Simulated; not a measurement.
ScGeO:
```cif
data_Ge2O2Sc2
_chemical_formula_sum 'Sc2 Ge2 O2'
_space_group_name_H-M_alt 'P4/nmm :1'
_space_group_IT_number 129
_space_group_name_Hall 'P 4ab 2ab -1ab'
_cell_length_a 3.34917
_cell_length_b 3.34917
_cell_length_c 7.52380
_cell_angle_alpha 90.000
_cell_angle_beta 90.000
_cell_angle_gamma 90.000
loop_
_space_group_symop_operation_xyz
  'x, y, z'
  '-y+1/2, x+1/2, z'
  '-x, -y, z'
  'y+1/2, -x+1/2, z'
  'x+1/2, -y+1/2, -z'
  '-y, -x, -z'
  '-x+1/2, y+1/2, -z'
  'y, x, -z'
  '-x+1/2, -y+1/2, -z'
  'y, -x, -z'
  'x+1/2, y+1/2, -z'
  '-y, x, -z'
  '-x, y, z'
  'y+1/2, x+1/2, z'
  'x, -y, z'
  '-y+1/2, -x+1/2, z'
loop_
_atom_site_label
_atom_site_type_symbol
_atom_site_symmetry_multiplicity
_atom_site_Wyckoff_symbol
_atom_site_fract_x
_atom_site_fract_y
_atom_site_fract_z
_atom_site_occupancy
Sc1 Sc 2 c 0.50000 0.00000 0.33758 1
Ge1 Ge 2 a 0.00000 0.00000 0.00000 1
O1 O 2 c 0.00000 0.50000 0.39193 1
```

Relaxed with r²SCAN.

Problem. Which orbitals make up the states near the Fermi level in plane-wave PAW r²SCAN?

Solution. Within 0.5 eV of the Fermi level: Sc 3d 52 %, Ge 4p 37 %. Projections are on Löwdin-orthogonalised atomic valence shells; empty p or d shells of many metals are not among them.

Problem. Tabulate the density of states.

Solution. States/eV per cell of 6 atoms, in 0.25 eV bins, energy from the Fermi level.

| E (eV) | total | Sc 3d | O 2p | Ge 4p |
|---|---|---|---|---|
| -7.85 | 0.55 | 0.03 | 0.01 | 0.19 |
| -7.60 | 0.58 | 0.03 | 0.01 | 0.17 |
| -7.35 | 0.43 | 0.02 | 0.01 | 0.15 |
| -7.10 | 0.35 | 0.02 | 0.01 | 0.14 |
| -6.85 | 0.34 | 0.02 | 0.02 | 0.13 |
| -6.60 | 0.38 | 0.02 | 0.04 | 0.18 |
| -6.35 | 2.16 | 0.30 | 1.15 | 0.40 |
| -6.10 | 7.97 | 1.14 | 5.35 | 0.72 |
| -5.85 | 3.49 | 0.45 | 2.13 | 0.55 |
| -5.60 | 1.99 | 0.23 | 1.11 | 0.36 |
| -5.35 | 3.20 | 0.39 | 2.04 | 0.47 |
| -5.10 | 4.58 | 0.59 | 3.14 | 0.53 |
| -4.85 | 7.53 | 1.09 | 5.53 | 0.54 |
| -4.60 | 6.64 | 0.99 | 4.74 | 0.59 |
| -4.35 | 7.34 | 1.00 | 5.38 | 0.66 |
| -4.10 | 3.65 | 0.34 | 2.76 | 0.38 |
| -3.85 | 2.77 | 0.18 | 2.07 | 0.34 |
| -3.60 | 1.92 | 0.12 | 1.19 | 0.45 |
| -3.35 | 1.10 | 0.08 | 0.37 | 0.49 |
| -3.10 | 1.01 | 0.08 | 0.26 | 0.52 |
| -2.85 | 1.18 | 0.10 | 0.30 | 0.64 |
| -2.60 | 1.49 | 0.12 | 0.39 | 0.81 |
| -2.35 | 1.67 | 0.15 | 0.39 | 0.98 |
| -2.10 | 1.59 | 0.17 | 0.27 | 1.01 |
| -1.85 | 1.59 | 0.17 | 0.19 | 1.09 |
| -1.60 | 1.61 | 0.26 | 0.14 | 1.07 |
| -1.35 | 1.57 | 0.33 | 0.12 | 1.00 |
| -1.10 | 1.79 | 0.44 | 0.13 | 1.10 |
| -0.85 | 1.65 | 0.48 | 0.10 | 0.95 |
| -0.60 | 1.53 | 0.54 | 0.08 | 0.81 |
| -0.35 | 1.45 | 0.65 | 0.06 | 0.65 |
| -0.10 | 1.88 | 1.03 | 0.06 | 0.68 |
| 0.15 | 1.64 | 0.91 | 0.06 | 0.56 |
| 0.40 | 1.29 | 0.74 | 0.05 | 0.41 |
| 0.65 | 0.88 | 0.51 | 0.03 | 0.27 |
| 0.90 | 0.83 | 0.50 | 0.03 | 0.23 |
| 1.15 | 0.93 | 0.61 | 0.04 | 0.22 |
| 1.40 | 1.07 | 0.75 | 0.05 | 0.20 |
| 1.65 | 1.42 | 1.07 | 0.08 | 0.17 |
| 1.90 | 4.22 | 3.47 | 0.24 | 0.25 |
| 2.15 | 6.56 | 5.52 | 0.29 | 0.27 |
| 2.40 | 8.10 | 6.73 | 0.30 | 0.32 |
| 2.65 | 9.85 | 8.19 | 0.47 | 0.38 |
| 2.90 | 10.67 | 8.94 | 0.44 | 0.51 |
| 3.15 | 8.78 | 7.11 | 0.48 | 0.52 |
| 3.40 | 5.26 | 3.87 | 0.46 | 0.37 |
| 3.65 | 4.90 | 3.43 | 0.58 | 0.35 |
| 3.90 | 4.74 | 3.11 | 0.61 | 0.31 |
| 4.15 | 4.20 | 2.51 | 0.58 | 0.36 |
| 4.40 | 6.82 | 4.00 | 0.77 | 1.16 |
| 4.65 | 3.85 | 1.97 | 0.35 | 0.97 |

The start of the workflow was typed in or built on a structure type; neither database checked (COD, Materials Project) lists it. Whether it is the stable phase at ambient conditions was not checked. Symmetry was held in the r²SCAN relaxation; its stability against distortions is not shown here. The run is not spin-polarised. Scalar-relativistic: spin–orbit coupling is off unless named, which matters more the heavier the elements.

Potentials: the earlier of the program's two PAW sets. The files were generated under PBE; for other functionals the program regenerates the frozen cores, and for LDA and PBEsol the local potential too.
